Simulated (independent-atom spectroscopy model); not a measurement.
# Angle-resolved photoemission from 6.5 nm SrTiO₃ on Si

Model calculation of the angle-resolved photoelectron peak ratio of a uniform film on a substrate, with effective attenuation lengths from TPP-2M inelastic mean free paths (nominal band gaps) corrected for elastic scattering by the single-scattering albedo, Dirac-Hartree-Slater cross sections, magic-angle geometry in the dipole approximation. Angles are from the surface normal. Film SrTiO₃ (4.95 g/cm³) on Si (2.33 g/cm³), photon energy 1486.7 eV, peaks O 1s (film) and Si 2s (substrate).

Attenuation lengths: 1.61 nm for the film peak in the film, 2.14 nm for the substrate peak in the film and 2.75 nm in the substrate.

The ratio is R = R∞·[1 − exp(−d/(L_f cos θ))]/exp(−d/(L_s cos θ)), with L_f and L_s the first two lengths and R∞ = 1.738 the ratio of the bulk signals, which holds the third.

```tsv
emission angle (°)	film/substrate ratio
0	35.5
10	37.3
20	43.3
30	57.3
40	90.9
45	127
50	195
```
